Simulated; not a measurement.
# Heat capacity per volume for small, fast devices

The energy that a pulse needs to warm a small volume, and the thermal time constant, scale with heat capacity per volume. The reference row is α-quartz SiO2. A cube of 10 nm edge is warmed by 100 K from 300 K, with the heat capacity held at its 300 K value. All rows have a gap.

Levels of theory: C_V, highest phonon, zero-point energy, vibrational entropy: LDA, harmonic phonons over the whole zone; volume per atom: LDA, relaxed cell.

Runs started from generated or typed cells of the structure named: ZnSiP2. No claim is made that these are known or stable phases: ZnS (P3m1, hP16). Run without spin polarisation: FeS2, BiVO4. Spin–orbit coupling is left out unless named.

Working rules: share of the Dulong–Petit value = C_V/24.94; C per volume = C_V/(0.6022 V); energy = C per volume × edge³ × ΔT, with 1 nm³ = 10⁻²¹ cm³.

α-quartz SiO2, the reference, has C_V 14.9 J/(K·mol of atoms), volume per atom 12.23 Å³/atom, highest phonon 1233 cm⁻¹, zero-point energy 104 meV/atom, vibrational entropy 14.3 J/(K·mol of atoms). That gives share of 3R: 100 × 14.9/24.94 = 60 %; heat capacity per volume: 14.9/(0.6022 × 12.23) = 2.023 J/(K·cm³); energy: 2.023 × 10³ × 100 × 10⁻⁶ = 0.20 fJ.

BaZrS3 (Pnma) has C_V 23.2 J/(K·mol of atoms), volume per atom 23.68 Å³/atom, highest phonon 427 cm⁻¹, zero-point energy 33 meV/atom, vibrational entropy 34.5 J/(K·mol of atoms). That gives share of 3R: 100 × 23.2/24.94 = 93 %; heat capacity per volume: 23.2/(0.6022 × 23.68) = 1.627 J/(K·cm³); energy: 1.627 × 10³ × 100 × 10⁻⁶ = 0.16 fJ.

FeS2 (Pnnm) has C_V 19.9 J/(K·mol of atoms), volume per atom 12.70 Å³/atom, highest phonon 497 cm⁻¹, zero-point energy 63 meV/atom, vibrational entropy 16.6 J/(K·mol of atoms). By the same steps, share of 3R 80 %, heat capacity per volume 2.602 J/(K·cm³), energy 0.26 fJ.

ZnSiP2 (chalcopyrite) has C_V 20.8 J/(K·mol of atoms), volume per atom 18.27 Å³/atom, highest phonon 508 cm⁻¹, zero-point energy 54 meV/atom, vibrational entropy 23.1 J/(K·mol of atoms). By the same steps, share of 3R 83 %, heat capacity per volume 1.891 J/(K·cm³), energy 0.19 fJ.

ZnS (P3m1, hP16) has C_V 22.3 J/(K·mol of atoms), volume per atom 18.58 Å³/atom, highest phonon 352 cm⁻¹, zero-point energy 41 meV/atom, vibrational entropy 28.8 J/(K·mol of atoms). By the same steps, share of 3R 89 %, heat capacity per volume 1.993 J/(K·cm³), energy 0.20 fJ.

BiVO4 (I4₁/a) has C_V 19.2 J/(K·mol of atoms), volume per atom 12.21 Å³/atom, highest phonon 887 cm⁻¹, zero-point energy 65 meV/atom, vibrational entropy 22.7 J/(K·mol of atoms). By the same steps, share of 3R 77 %, heat capacity per volume 2.611 J/(K·cm³), energy 0.26 fJ.

In order of heat capacity per volume, lowest first: BaZrS3 (1.627 ± 0.088), ZnSiP2 (1.891 ± 0.10) ≈ ZnS (P3m1, hP16) (1.993 ± 0.11) ≈ α-quartz SiO2 (2.023 ± 0.11), FeS2 (2.602 ± 0.14) ≈ BiVO4 (2.611 ± 0.14). The ± follows from allowances picked for this note (C_V 2 %, volume per atom 4 %, 3 % for the model), carried to first order and added in quadrature; ≈ joins neighbours closer than their two ± added in quadrature. On this figure 1 of 5 candidates do clearly better than the reference.

Decision: BaZrS3 comes first by heat capacity per volume. This holds for the figure and assumptions above, and the caveats below decide whether it survives in a device.

Constant-volume harmonic values; C_P is higher, by little in stiff crystals and by several percent in soft ones. Where several phases of a formula are at hand, those over 0.1 eV/atom above the lowest were not drawn (by r²SCAN where it compared them, else by the largest value; a layered or molecular lowest phase counts only with a dispersion term); other phases could lie lower still. Rows were sampled with a lean to familiar crystals, related or not, whatever their agreement with measurement; tables with many equal figures were not kept. Limits of the draw: crystals with a gap; no unfamiliar magnets, and cubic perovskites only if shown or known to be stable. As a rule kept out of such tables: 4f compounds, open-shell compounds run without a Hubbard term, cells found unstable in the tests at hand, cells close to a higher symmetry, and runs set to a pressure or over 12 % in volume from the crystal's fullest run.
